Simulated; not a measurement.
Method: PBEsol, scalar-relativistic; no spin polarisation; PAW, 600 eV, 6×6×6 k-mesh, Gaussian smearing of 0.05 eV. The datasets are the program's generated set soft_2.

A compound XP has these computed properties.

| Quantity | Value |
| --- | --- |
| Space group | F-43m (No. 216) |
| Conventional cell | a = 6.787 Å, b = 6.787 Å, c = 6.787 Å, α = 90.00°, β = 90.00°, γ = 90.00° |
| Volume | 39.07 Å³/atom |
| Band gap | 1.19 eV |
| Smallest direct gap | 1.45 eV |
| f electrons (orthogonalised atomic orbitals) | X 0.38 |
| Formation energy from the elements (0 K, uncorrected) | -0.97 eV/atom |
| Bulk modulus (Birch–Murnaghan) | 45 GPa |
| Pressure derivative B0′ | 3.6 |
| Shear modulus (Hill) | 4.1 GPa |
| Young's modulus | 11.8 GPa |
| Poisson's ratio | 0.46 |
| Elastically stable | barely (least eigenvalue 2.9 GPa), so the shear moduli are uncertain |

Sites: X on 4a, P on 4d.

Task: Which element is X?
A. Th
B. Ac
C. Fr
D. Ra

Result: B. X is Ac, so the compound is AcP.

The start was a prototype's sites filled with these elements, not a measured cell.

Kohn–Sham gaps of semilocal functionals lie under measured ones, often by a third or more. For elements this heavy, spin–orbit coupling would shift levels and gaps; it isn't included here.

Wall-clock times with 2 atoms in the input, where recorded: PBEsol single point (5 runs), 1.2 to 4.5 s each; PBEsol elastic-constant run, 18 s. They ran on 4 threads of Intel Xeon Platinum 8559C (Emerald Rapids). Each time covers all that its run computed. The hosts were shared, so the times are rough. The program was a development build.
